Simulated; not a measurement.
A starting guess for TlBr:

```xyz
4
Lattice="4.8127 0.0000 0.0000 0.0000 4.8127 0.0000 0.0000 0.0000 8.4743" Properties=species:S:1:pos:R:3 pbc="T T T"
Tl     0.0000     2.4064     0.0000
Tl     2.4064     0.0000     4.2372
Br     0.0000     0.0000     2.1186
Br     0.0000     0.0000     6.3557
```

**Question.** What pressure does PBEsol (plane waves, PAW) find here?

**Answer.** -0.3 GPa.

**Question.** Cell and atoms are relaxed under the start's symmetry. What changes?

**Answer.** The volume shrinks by 6.7 % and the energy changes by -7 meV/atom; space group P4_2/mmc. Structure at the end of this first relaxation, on a coarse k-mesh:
```xyz
4
Lattice="4.5577 0.0000 0.0000 0.0000 4.5577 0.0000 0.0000 0.0000 8.8121" Properties=species:S:1:pos:R:3 pbc="T T T"
Tl     0.0000     2.2788     0.0000
Tl     2.2788     0.0000     4.4060
Br     0.0000     0.0000     2.2030
Br     0.0000     0.0000     6.6090
```

A made-up cell: these elements were put on the sites of a structure type; neither database checked (COD, Materials Project) lists it. COD files the formula under space group No. 221. Whether it is the stable phase at ambient conditions was not checked. The PBEsol (later HSE06) relaxation kept the symmetry of its start; whether a distortion lowers the energy is not shown. Spin–orbit coupling is left out wherever it is not named.

Potentials: the later of the program's two PAW sets.
